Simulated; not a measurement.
Input:

Input:
```yaml
crystal:
  lattice:
    - [-2.1352149618, 2.1352149618, 4.9370072905]
    - [2.1352149618, -2.1352149618, 4.9370072905]
    - [2.1352149618, 2.1352149618, -4.9370072905]
  atoms:
    - { symbol: La, position: [0.9995221007, 0.9995221007, 0.0] }
    - { symbol: Si, position: [0.4119245442, 0.4119245442, 0.0] }
    - { symbol: Si, position: [0.2619707492, 0.7619707492, 0.5] }
    - { symbol: Si, position: [0.7619707492, 0.2619707492, 0.5] }
    - { symbol: Rh, position: [0.6546118568, 0.6546118568, 0.0] }
kpoints:
  mp_grid: { grid: [14, 14, 14] }
  band_path:
    path:
      - [[0.0, 0.0, 0.0], [0.0, 0.0, 0.5], [0.25, 0.25, 0.25], [0.0, 0.5, 0.0], [0.0, 0.0, 0.0], [0.5, 0.5, -0.5], [0.2967622802, 0.7032377198, -0.2967622802]]  # Γ-X-P-N-Γ-M-S
      - [[-0.2967622802, 0.2967622802, 0.2967622802], [0.0, 0.0, 0.0]]  # S_0-Γ
      - [[0.0, 0.0, 0.5], [-0.0935245603, 0.0935245603, 0.5]]  # X-R
      - [[0.5, 0.5, -0.0935245603], [0.5, 0.5, -0.5]]  # G-M
    npoints: 12
hamiltonian:
  xc: r2scan
  pseudopotentials: { kind: paw }
scf:
  n_extra_bands: 10
  convergence: { dr2_threshold: 0.0000000001 }
  occupations: { method: gaussian, width: 0.05 }
checkpoint: { write: metal.run }
output:
  forces: true
  stress: true
  eigenvalues: true
  cutoff_correction: 700 eV
  dos:
    e_range: [-15.0, 12.0]
    de: 0.05
    nscf_kmesh: { grid: [21, 21, 21] }
    projected: { site_lists: { cell: [La, Rh, Si] } }
```

Output (shortened):

```
La: projections on atomic orbitals take those of the free atom [Kr 4d10] 4f0 5s2 5p6 5d1 6s2, of charge +0.00 (hamiltonian.pseudopotentials.projection_atoms) …
Pseudopotential: La, paw, valence charge 11
Pseudopotential: Si, paw, valence charge 4
Pseudopotential: Rh, paw, valence charge 17
Functional definition: r2SCAN
Crystal: 5 atoms, lattice volume = 90.034 Å³
Basis set: ecut = 500 eV, 2291 PW (Γ), exchange–correlation on 180×180×180 points (64 copies of the dense FFT grid, shifted against one another)
Bands: 30, of which v1, the nominal top of the filled ones, is band 20 counted from 1 (19 counted from 0)
Symmetry: 8 space group operations
Space group: I4mm (ITA 107), of the structure as read, at distance tolerance 4.5e-5 Å
k-points: 244 of 2744 (time reversal used)
SCF iter   1: F=—  HF=-14601.393045 eV  |F-HF|=—  |Δ(HF+E_count)|=         —  Δρ=9.14e-3  dr2=1.48e-1  dr2_τ=4.06e-2  ethr=1.77e-3  ⟨swp⟩=5.5  Hψ=33269  notcnv=0  defer=9
preconditioner: auto → Kerker (q_TF=auto, 2.383 Å⁻¹)
SCF iter   2: F=—  HF=-14601.472579 eV  |F-HF|=—  |Δ(HF+E_count)|=   7.95e-2  Δρ=5.75e-3  dr2=3.02e-2  dr2_τ=4.15e-3  ethr=3.71e-4  ⟨swp⟩=3.2  Hψ=15076  notcnv=0  defer=766
SCF iter   3: F=—  HF=-14601.470614 eV  |F-HF|=—  |Δ(HF+E_count)|=   1.96e-3  Δρ=2.59e-3  dr2=1.17e-2  dr2_τ=2.16e-4  ethr=7.56e-5  ⟨swp⟩=3.2  Hψ=12764  notcnv=0  defer=766
SCF iter   4: F=—  HF=-14601.469747 eV  |F-HF|=—  |Δ(HF+E_count)|=   8.67e-4  Δρ=7.10e-4  dr2=4.79e-4  dr2_τ=2.38e-5  ethr=2.92e-5  ⟨swp⟩=2.6  Hψ=11904  notcnv=0  defer=766
SCF iter   5: F=—  HF=-14601.469856 eV  |F-HF|=—  |Δ(HF+E_count)|=   1.08e-4  Δρ=2.33e-4  dr2=1.07e-4  dr2_τ=2.83e-6  ethr=1.20e-6  ⟨swp⟩=2.0  Hψ=12124  notcnv=0  defer=766
SCF iter   6: F=—  HF=-14601.469863 eV  |F-HF|=—  |Δ(HF+E_count)|=   7.35e-6  Δρ=6.01e-5  dr2=4.55e-6  dr2_τ=1.75e-7  ethr=2.68e-7  ⟨swp⟩=2.0  Hψ=10199  notcnv=0  defer=766
SCF iter   7: F=—  HF=-14601.469866 eV  |F-HF|=—  |Δ(HF+E_count)|=   3.09e-6  Δρ=1.93e-5  dr2=6.65e-7  dr2_τ=1.72e-8  ethr=1.14e-8  ⟨swp⟩=2.2  Hψ=10220  notcnv=0  defer=766
SCF iter   8: F=—  HF=-14601.469799 eV  |F-HF|=—  |Δ(HF+E_count)|=   6.70e-5  Δρ=5.30e-6  dr2=6.35e-8  dr2_τ=5.84e-10  ethr=1.66e-9  ⟨swp⟩=2.8  Hψ=10797  notcnv=0  defer=766
SCF iter  10: F=-14601.469799 eV  HF=-14601.469799 eV  |F-HF|=3.82e-11  |Δ(HF+E_count)|=  2.55e-11  Δρ=2.98e-7  dr2=9.41e-11  dr2_τ=4.10e-12  ethr=1.00e-12  ⟨swp⟩=9.4  Hψ=37219  notcnv=0
SCF 1 converged in 10 iterations: F = -14601.469799 eV  dr2 = 9.41e-11
NSCF: frozen V_eff on 112 k-points
NSCF: frozen V_eff on 726 k-points
SCF converged after 10 iterations
Free energy (F): -14601.469799 eV
Harris-Foulkes:  -14601.469799 eV  (|F-HF|=3.82e-11)
Internal energy: -14601.467874 eV  (E = F + TS)
E sigma→0 (E₀):  -14601.468837 eV
Entropy (-TS):   -0.001925 eV (-0.385 meV/atom)
Estimated correction to a cutoff of 700 eV: -0.004483 eV
Fermi energy:    13.002744 eV
--- Per-component energies (eV) ---
  E_band       = -208.054071
  E_kinetic    = 893.040023
  E_local      = -3069.692509  (includes V_loc(G=0)·N_el)
  E_nonlocal   = 521.062700
  E_hartree    = 1193.614806
  E_xc         = -507.847004
  E_vxc        = -631.267501  (∫ρ·V_xc dr)
  E_paw        = -10599.858157  (= ΣΔE_a)
  E_vpaw       = -344.691274  (= ΣTr[D̂ρ^β])
  E_aug_tail   = 0.000679  (compensation charges beyond the density's cutoff)
  E_vtau       = 36.263686  (kinetic-family band-sum trace: ∫τ·v_τ [+ j·A + Jᵃ·Aᵃ] dr)
  E_ewald      = -3031.257666
  E_core_change = -0.530746  (= ΣΔE_core)
  E_smearing   = -0.001925  (= −TS)
  E_closure    =  0.000000  (closes the sum)
  Σ components = -14601.469799   (vs F -14601.469799, Δ=0.00e0)
  [band-id]    e_kinetic+e_local+e_nonlocal+2·e_hartree+e_vxc+e_vpaw+e_augmentation_tail+e_vtau = -208.054585   (vs E_band -208.054071, Δ=-5.13e-4)
--- Forces (eV/Å), atoms counted from 1 ---
  atom   1  La     0.00000000     0.00000000    -0.00089130
  atom   2  Si     0.00000000     0.00000000     0.00021382
  atom   3  Si     0.00000000     0.00000000    -0.00020454
  atom   4  Si     0.00000000     0.00000000    -0.00020454
  atom   5  Rh     0.00000000     0.00000000     0.00109547
  max |Σ_I F_I| component: 8.92e-6 eV/Å
--- Stress (GPa, compression-positive) ---
        0.002577       0.000000       0.000000
        0.000000       0.002577       0.000000
        0.000000       0.000000       0.004150
  P = ⅓ Tr σ = 0.0031 GPa (0.031 kbar)
--- Band table (eV; the first three rows and the last of 244) ---
  k-point 0: bands = ["-68.0041", "-35.1391", "-35.1391", "-35.1149", "-20.5471", "-4.0984", "-3.8325", "-3.8325", "0.7959", "6.1957", "6.3754", "7.7161", "7.7161", "9.2202", "9.6132", "9.8398", "10.3184", "11.1793", "11.1793", "13.2254", "13.2254", …
  k-point 1: bands = ["-68.0041", "-35.1393", "-35.1393", "-35.1149", "-20.5452", "-4.0940", "-3.8587", "-3.8474", "0.9006", "6.1329", "6.1930", "7.6059", "7.8388", "9.3592", "9.7921", "9.8220", "10.2291", "11.2518", "11.3350", "12.6163", "13.0434", …
  k-point 2: bands = ["-68.0041", "-35.1396", "-35.1396", "-35.1148", "-20.5400", "-4.0835", "-3.9231", "-3.8887", "1.1958", "5.6444", "6.1367", "7.4809", "8.0741", "9.4907", "9.6781", "10.1017", "10.2228", "11.3078", "11.4909", "11.9658", "12.7869", …
  k-point 243: bands = ["-68.0041", "-35.1391", "-35.1391", "-35.1150", "-20.5444", "-4.2878", "-3.8395", "-3.8395", "1.7235", "4.8884", "6.0609", "8.1549", "8.1549", "8.3713", "9.9074", "10.3862", "10.3862", "10.6295", "12.8400", "13.8787", "13.8787", …
```

Cost: around 8 core-minutes (rough) on shared cores.

The first step of the workflow began from a Materials Project structure, measured or hypothetical; the Crystallography Open Database copy checked does not list it. Whether it is the stable phase at ambient conditions was not checked. The cell was relaxed with r²SCAN under the symmetry of its start; its stability against distortions is not shown here. The run is not spin-polarised. Scalar-relativistic: spin–orbit coupling is off unless named, which matters more the heavier the elements.

Potentials: the later of the program's two PAW sets.

The program is a plane-wave DFT code.
